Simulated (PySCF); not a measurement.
What different calculations give for C5H9N (SMILES C=C1CN(C)C1)

| quantity | value | level | conditions |
|---|---|---|---|
| dipole moment | 0.87 D | HF/def2-TZVP, PySCF | [1] |
| dipole moment | 0.68 D | PBE/def2-TZVP, PySCF | [1] |
| highest occupied level | -9.30 eV | HF/def2-TZVP, PySCF | [1] |
| highest occupied level | -4.88 eV | PBE/def2-TZVP, PySCF | [1] |
| mean static polarisability | 66.0 bohr³ | HF/def2-TZVP, PySCF | [1] |
| mean static polarisability | 71.2 bohr³ | PBE/def2-TZVP, PySCF | [1] |
| orbital gap | 13.09 eV | HF/def2-TZVP, PySCF | [1] |
| orbital gap | 4.02 eV | PBE/def2-TZVP, PySCF | [1] |

[1] gas phase, geometry B3LYP-D3(BJ)/def2-SVP.

Each value carries the errors of the level beside it; levels differ from row to row.
